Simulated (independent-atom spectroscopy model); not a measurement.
# Angle-resolved photoemission from 29 nm SiC on GaAs

Simulated: angle-resolved photoelectron peak ratio of a uniform film on a substrate, with effective attenuation lengths from TPP-2M inelastic mean free paths (nominal band gaps) corrected for elastic scattering by the single-scattering albedo, Dirac-Hartree-Slater cross sections, magic-angle geometry in the dipole approximation. Angles are from the surface normal. Film SiC (3.07 g/cm³) on GaAs (5.32 g/cm³), photon energy 5414.7 eV, peaks Si 1s (film) and As 2p3/2 (substrate).

Attenuation lengths: 6.01 nm for the film peak in the film, 6.75 nm for the substrate peak in the film and 6.23 nm in the substrate.

The ratio is R = R∞·[1 − exp(−d/(L_f cos θ))]/exp(−d/(L_s cos θ)), with L_f and L_s the first two lengths and R∞ = 1.808 the ratio of the bulk signals, which holds the third.

| emission angle (°) | film/substrate ratio |
| --- | --- |
| 0 | 132 |
| 10 | 141 |
| 20 | 174 |
| 30 | 257 |
